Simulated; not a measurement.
Unnamed-code input:

Unnamed-code input:
```yaml
crystal:
  lattice:
    - [3.5263070975, 0.0, 0.0]
    - [0.0, 3.5263070975, 0.0]
    - [0.0, 0.0, 3.5263070975]
  atoms:
    - { symbol: Al, position: [0.0, 0.0, 0.0] }
    - { symbol: Ni, position: [0.0, 0.5, 0.5] }
    - { symbol: Ni, position: [0.5, 0.0, 0.5] }
    - { symbol: Ni, position: [0.5, 0.5, 0.0] }
kpoints:
  mp_grid: { grid: [12, 12, 12] }
  band_path:
    path:
      - [[0.0, 0.0, 0.0], [0.0, 0.5, 0.0], [0.5, 0.5, 0.0], [0.0, 0.0, 0.0], [0.5, 0.5, 0.5], [0.0, 0.5, 0.0]]  # Γ-X-M-Γ-R-X
      - [[0.5, 0.5, 0.5], [0.5, 0.5, 0.0]]  # R-M
    npoints: 18
hamiltonian:
  xc: r2scan
  pseudopotentials: { kind: paw }
magnetization: { spin_polarized: true }
scf:
  n_extra_bands: 9
  convergence: { dr2_threshold: 0.0000000001 }
  occupations: { method: gaussian, width: 0.1 }
checkpoint: { write: metal.run }
output:
  forces: true
  stress: true
  eigenvalues: true
  cutoff_correction: 700 eV
  dos:
    e_range: [-15.0, 12.0]
    de: 0.05
    nscf_kmesh: { grid: [18, 18, 18] }
    projected: { site_lists: { cell: [Al, Ni] } }
```

Output (shortened):

```
Pseudopotentials: kind: paw
Pseudopotential: Al, paw, valence charge 3
Pseudopotential: Ni, paw, valence charge 18
Functional definition: r2SCAN
Crystal: 4 atoms, lattice volume = 43.849 Å³
Basis set: ecut = 500 eV, 1141 PW (Γ), exchange–correlation on 108×108×108 points (64 copies of the dense FFT grid, shifted against one another)
Bands: 38, of which v1, the nominal top of the filled ones, is band 29 counted from 1 (28 counted from 0)
Symmetry: 48 space group operations
Space group: Pm-3m (ITA 221), of the structure as read, at distance tolerance 3.5e-5 Å
k-points: 84 of 1728
PAW frozen core: Al, regenerated for the run's functional
PAW frozen core: Ni, regenerated for the run's functional
Initial density: superposition of atomic densities (chi_scale 0.1, normalization cell)
Initial wavefunctions: pseudopotential atomic-orbital guess
Eigensolver: davidson
Functional: x = r2scan, c = r2scan; τ floored in thin density (d = 2e-4 eV/Å³)
iter 1 solved again at ethr=1.74e-3 eV; its pass at ethr=3.10e-3 eV (dr2=9.92e-1 eV) is discarded
SCF iter   1: F=—  HF=-18073.378929 eV  |F-HF|=—  |Δ(HF+E_count)|=         —  Δρ=4.04e-2 (↑1.87e-2 ↓4.04e-2)  dr2=7.85e-1  dr2_τ=2.09e-2  dr2_m=6.88e-2  M=0.998 μB ∫|m|=1.241 μB  β_m=1.00  ethr=1.74e-3  ⟨swp⟩=4.0  Hψ=38153  notcnv=0
Mixer restart at iter 1: flushing history
all-band conjugate gradients solve this SCF's bands
preconditioner: auto → Kerker (q_TF=auto, 2.850 Å⁻¹)
spin=Collinear: Kerker preconditioning applied to the charge; magnetization (m = ρ↑ − ρ↓) channel mixes plain (no charge-response kernel on spin).
SCF iter   2: F=—  HF=-18073.831411 eV  |F-HF|=—  |Δ(HF+E_count)|=   4.52e-1  Δρ=1.89e-2 (↑1.83e-2 ↓1.89e-2)  dr2=4.02e-1  dr2_τ=2.66e-3  dr2_m=4.35e-3  M=0.983 μB ∫|m|=1.328 μB  β_m=1.00  ethr=1.38e-3  ⟨swp⟩=4.5  Hψ=13498  notcnv=0  defer=148  κ⁻¹=1.0e0(r=1)
SCF iter   3: F=—  HF=-18075.256347 eV  |F-HF|=—  |Δ(HF+E_count)|=    1.42e0  Δρ=1.78e-2 (↑1.78e-2 ↓1.78e-2)  dr2=4.60e-1  dr2_τ=1.36e-3  dr2_m=9.51e-4  M=0.960 μB ∫|m|=1.348 μB  β_m=1.00  ethr=7.05e-4  ⟨swp⟩=2.0  Hψ=8686  notcnv=0  defer=542  κ⁻¹=6.4e-3(r=2)
SCF iter   4: F=—  HF=-18077.006932 eV  |F-HF|=—  |Δ(HF+E_count)|=    1.75e0  Δρ=1.18e-2 (↑1.18e-2 ↓1.11e-2)  dr2=2.85e-1  dr2_τ=6.00e-4  dr2_m=6.81e-4  M=0.931 μB ∫|m|=1.360 μB  β_m=1.00  ethr=7.05e-4  ⟨swp⟩=3.0  Hψ=10897  notcnv=0  defer=543  κ⁻¹=4.2e-3(r=3)…
SCF iter   5: F=—  HF=-18077.983023 eV  |F-HF|=—  |Δ(HF+E_count)|=         —  Δρ=8.75e-3 (↑5.60e-3 ↓8.75e-3)  dr2=1.14e-1  dr2_τ=1.85e-4  dr2_m=2.30e-3  M=0.863 μB ∫|m|=1.322 μB  β_m=1.00  ethr=5.00e-4  ⟨swp⟩=3.0  Hψ=12547  notcnv=0  defer=543
Mixer restart at iter 5: flushing history
SCF iter   6: F=—  HF=-18077.975212 eV  |F-HF|=—  |Δ(HF+E_count)|=   7.81e-3  Δρ=4.81e-3 (↑4.69e-3 ↓4.81e-3)  dr2=5.37e-2  dr2_τ=1.86e-4  dr2_m=1.89e-5  M=0.870 μB ∫|m|=1.312 μB  β_m=1.00  ethr=2.00e-4  ⟨swp⟩=1.1  Hψ=7018  notcnv=0  defer=541  κ⁻¹=1.0e0(r=1)
SCF iter   7: F=—  HF=-18077.974959 eV  |F-HF|=—  |Δ(HF+E_count)|=   2.52e-4  Δρ=2.92e-3 (↑2.81e-3 ↓2.92e-3)  dr2=1.52e-2  dr2_τ=4.57e-5  dr2_m=2.25e-5  M=0.881 μB ∫|m|=1.308 μB  β_m=1.00  ethr=9.41e-5  ⟨swp⟩=3.0  Hψ=10666  notcnv=0  defer=543  κ⁻¹=6.2e-2(r=2)…
SCF iter   8: F=—  HF=-18077.982590 eV  |F-HF|=—  |Δ(HF+E_count)|=   7.63e-3  Δρ=2.97e-3 (↑2.27e-3 ↓2.97e-3)  dr2=7.08e-3  dr2_τ=1.68e-5  dr2_m=5.85e-5  M=0.894 μB ∫|m|=1.320 μB  β_m=1.00  ethr=2.67e-5  ⟨swp⟩=2.0  Hψ=11096  notcnv=0  defer=546  κ⁻¹=4.4e-3(r=3)…
SCF iter  23: F=-18077.983255 eV  HF=-18077.983255 eV  |F-HF|=1.46e-11  |Δ(HF+E_count)|=  1.82e-11  Δρ=8.39e-8 (↑6.47e-8 ↓8.39e-8)  dr2=5.29e-12  dr2_τ=1.26e-14  dr2_m=5.70e-14  M=0.905 μB ∫|m|=1.350 μB  ethr=1.00e-12  ⟨swp⟩=9.0  Hψ=30490  notcnv=0
SCF 1 converged in 23 iterations: F = -18077.983255 eV  dr2 = 5.29e-12
Stability not checked (another_mixer)
NSCF: frozen V_eff on 110 k-points
NSCF: frozen V_eff on 220 k-points
SCF converged after 23 iterations
Magnetization: 0.9047 μB (28.9524 up, 28.0476 down)
Absolute magnetization: 1.3503 μB (∫|ρ↑−ρ↓|, with the PAW one-centre terms)
Spin contamination: 0.0416 ħ² per cell (⟨S²⟩ above its minimum at these occupations)
Per-site moments (μB) at R_I (Å): [(-0.031916675378374545, 1.0285587102402571), (0.3623867587215442, 1.0285587102402571), (0.3623867587215442, 1.0285587102402571), (0.36238675872154386, 1.0285587102402571)]
Free energy (F): -18077.983255 eV
Harris-Foulkes:  -18077.983255 eV  (|F-HF|=1.46e-11)
Internal energy: -18077.972533 eV  (E = F + TS)
E sigma→0 (E₀):  -18077.977894 eV
Entropy (-TS):   -0.010722 eV (-2.680 meV/atom)
Estimated correction to a cutoff of 700 eV: -0.005904 eV
Fermi energy:    16.311700 eV
--- Per-component energies (eV) ---
  E_band       = -982.508900
  E_kinetic    = 877.529715
  E_local      = -11899.246340  (includes V_loc(G=0)·N_el)
  E_nonlocal   = 1930.498851
  E_hartree    = 5078.276908
  E_xc         = -276.007034
  E_vxc        = -387.235553  (∫ρ·V_xc dr)
  E_paw        = -5407.622018  (= ΣΔE_a)
  E_vpaw       = -1688.752094  (= ΣTr[D̂ρ^β])
  E_aug_tail   = 0.000684  (compensation charges beyond the density's cutoff)
  E_vtau       = 28.142334  (kinetic-family band-sum trace: ∫τ·v_τ [+ j·A + Jᵃ·Aᵃ] dr)
  E_ewald      = -8380.442986
  E_core_change = -0.960314  (= ΣΔE_core)
  E_smearing   = -0.010722  (= −TS)
  E_closure    =  0.000000  (closes the sum)
  Σ components = -18077.983255   (vs F -18077.983255, Δ=0.00e0)
  [band-id]    e_kinetic+e_local+e_nonlocal+2·e_hartree+e_vxc+e_vpaw+e_augmentation_tail+e_vtau = -982.508587   (vs E_band -982.508900, Δ=3.13e-4)
--- Forces (eV/Å), atoms counted from 1 ---
  atom   1  Al     0.00000000     0.00000000     0.00000000
  atom   2  Ni     0.00000000     0.00000000     0.00000000
  atom   3  Ni     0.00000000     0.00000000     0.00000000
  atom   4  Ni     0.00000000     0.00000000     0.00000000
  max |Σ_I F_I| component: 0.0 eV/Å
--- Stress (GPa, compression-positive) ---
       -0.020757       0.000000       0.000000
        0.000000      -0.020757       0.000000
        0.000000       0.000000      -0.020757
  P = ⅓ Tr σ = -0.0208 GPa (-0.208 kbar)
  The stress holds the Pulay correction. Without it, at fixed plane waves, as pw.x and ABINIT print it: P = -0.1560 GPa
  The stress includes an estimate of the error left by incomplete SCF convergence (largest component -0.0001 GPa).
--- Band table (eV; the first three rows and the last of 168) ---
  k-point 0 ↑: bands = ["-90.8046", "-90.7710", "-90.7710", "-49.7911", "-49.7911", "-49.7911", "-49.6651", "-49.6651", "-49.6651", "-49.6343", "-49.6343", "-49.6343", "5.5793", "11.4633", "12.1699", "12.1699", "12.4999", "12.4999", "12.4999", "14.5865", "14.5865", "14.5865", "15.4331", "15.4331", "15.7782", "15.8860", "15.8860", "15.8860", "17.1211", "17.1211", "17.1211", "23.0810", "23.0810", "24.2112", "29.3825", "29.3825", "29.3825", "31.1065"]
  k-point 1 ↑: bands = ["-90.8041", "-90.7714", "-90.7709", "-49.7898", "-49.7898", "-49.7888", "-49.6655", "-49.6655", "-49.6652", "-49.6368", "-49.6352", "-49.6352", "5.6700", "11.4933", "12.1186", "12.2269", "12.5161", "12.5161", "12.5206", "14.5377", "14.5377", "14.5639", "15.3841", "15.4343", "15.6917", "15.6917", "15.7459", "15.8861", "16.7354", "17.4306", "17.4306", "23.0712", "23.4094", "24.4916", "28.8837", "28.8837", "29.1098", "30.4737"]
  k-point 2 ↑: bands = ["-90.8026", "-90.7729", "-90.7709", "-49.7860", "-49.7860", "-49.7822", "-49.6668", "-49.6668", "-49.6655", "-49.6441", "-49.6377", "-49.6377", "5.9403", "11.5308", "11.9759", "12.3915", "12.5632", "12.5632", "12.5796", "14.4002", "14.4002", "14.4997", "15.2196", "15.3678", "15.3678", "15.4340", "15.6526", "15.8863", "15.9600", "18.0973", "18.0973", "23.0421", "23.7717", "25.5951", "27.5384", "27.5384", "28.4770", "29.8336"]
  k-point 83 ↓: bands = ["-90.1531", "-90.1531", "-90.1531", "-49.1888", "-49.1888", "-49.1888", "-49.1365", "-49.0556", "-49.0556", "-49.0556", "-48.9399", "-48.9399", "10.2194", "12.2321", "12.2321", "12.2321", "13.8011", "13.8011", "13.8011", "14.4060", "14.4060", "14.4060", "14.8249", "14.8249", "14.8249", "15.2476", "15.2476", "15.7567", "16.5180", "16.5180", "16.5180", "20.1992", "20.8350", "20.8350", "20.8350", "35.4496", "35.4496", "37.5684"]
  band table: 38 of 38 bands, residual norms ≤ 1.0e-3 eV
```

Cost: very roughly 3 core-minutes on shared cores.

The cell was relaxed with r²SCAN under the symmetry of its start. The run started spin-polarised, from site moments left out of the input above. The final state is ferromagnetic, the only order run, not a proven ground state. Other orbital occupations within this spin state were not tried. For itinerant 3d metals, meta-GGAs of the SCAN family and hybrids are commonly reported to give too large moments.

Potentials: the later of the program's two PAW sets.

The unnamed code is a plane-wave DFT program.
